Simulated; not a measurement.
CaMg2Bi2 in space group P-3m1 (No. 164; Mg on 2d, Bi on 2d, Ca on 1a), PBE in a plane-wave PAW code. The conduction-band minimum lies at Γ, with 1 equivalent valley. Second derivatives d²E/dk² of the lowest band at one valley (eV·Å²), along Cartesian directions:

```json
[
 {"direction": "[100]", "d²E/dk²": "203.5"},
 {"direction": "[010]", "d²E/dk²": "203.5"},
 {"direction": "[001]", "d²E/dk²": "238.6"},
 {"direction": "[110]", "d²E/dk²": "203.5"},
 {"direction": "[101]", "d²E/dk²": "221.2"},
 {"direction": "[011]", "d²E/dk²": "221.1"}
]
```

Problem. Find the principal effective masses, the density-of-states mass and the conductivity mass.

Solution. Off-diagonal terms follow from H_xy = H[110] − (H_xx + H_yy)/2, and m*/mₑ = 7.620 eV·Å² over each eigenvalue: 0.032, 0.037, 0.037. One valley's DOS mass (m₁m₂m₃)^(1/3) = 0.036, conductivity mass 3/(Σ 1/mᵢ) = 0.035 mₑ.

Problem. What effective density of states Nc follows at 300 K for parabolic valleys?

Solution. Nc = 2.509e19 × 1 × (0.036)^(3/2) ≈ 1.7e17 cm⁻³.

The workflow started from an entry of the Crystallography Open Database (COD). Whether it is the stable phase at ambient conditions was not checked. The PBE relaxation kept the symmetry of its start; its stability against distortions is not shown here. Scalar-relativistic: spin–orbit coupling is off unless named, which matters more the heavier the elements.

Potentials: the later of the program's two PAW sets.

Edges and masses are those of Kohn–Sham bands, whose gap is no quasiparticle gap.
